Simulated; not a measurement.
## NbN: computed property card

NbN:
```xyz
8
Lattice="2.9580 0.0000 0.0000 -1.4790 2.5617 0.0000 0.0000 0.0000 11.1900" Properties=species:S:1:pos:R:3 pbc="T T T"
Nb     1.4790     0.8539     9.8262
Nb     0.0000     1.7078     1.3638
Nb     0.0000     1.7078     4.2312
Nb     1.4790     0.8539     6.9588
N      0.0000     0.0000     0.0000
N      0.0000     0.0000     5.5950
N      1.4790     0.8539     2.7975
N      0.0000     1.7078     8.3925
```

Space group P6_3/mmc (No. 194); conventional cell a = 2.9580 Å, b = 2.9580 Å, c = 11.1900 Å, α = 90.00°, β = 90.00°, γ = 120.00°.

Method: PBEsol in a plane-wave PAW code. Geometry: relaxed at this level of theory. Other levels are named where they apply.

Cell and energy:

- Volume per atom: 10.60 Å³
- Density: 8.38 g/cm³
- Formation energy from the elements (no fitted shifts): -1.14 eV/atom

Electronic structure:

Electronic character: metallic (no gap)
Density of states at the Fermi level: 0.57 states/eV per atom (mean over ±0.08 eV)
Gap with spin–orbit coupling: none (metallic)

Mechanics:

- Bulk modulus (Birch–Murnaghan fit): 320 GPa
- Pressure derivative B′: 4.8
- Elastic constants (relaxed ions, GPa): C11 = 463, C12 = 201, C13 = 290, C33 = 493, C44 = 216
- Mechanical stability: stable (all eigenvalues of C positive)
- Hill bulk and shear moduli: 328 and 145 GPa
- Young's modulus: 379 GPa
- Poisson's ratio: 0.31
- Debye temperature from the elastic constants: 631 K

Charges:

- Bader charges: Nb +1.64, N -1.68 to -1.60 e

The first step of the workflow began from a Materials Project structure, measured or hypothetical; the Crystallography Open Database files this formula in space group No. 194, but the cells were not matched. It is not the phase usual at ambient conditions (space group No. 225). The PBEsol relaxation kept the symmetry of its start; whether a distortion lowers the energy is not shown. No spin polarisation was allowed. As this level gives no gap, shear constants depend on the k-mesh and smearing (Fermi–Dirac, 0.1 eV here). On the denser mesh and wider smearing of the elastic run this cell carries a stress of 1.1 GPa. The references are the lowest solids computed at this level, not always the standard phases (solids in place of the gases). Scalar-relativistic: spin–orbit coupling is off unless named, which matters more the heavier the elements.

Potentials: the later of the program's two PAW sets.
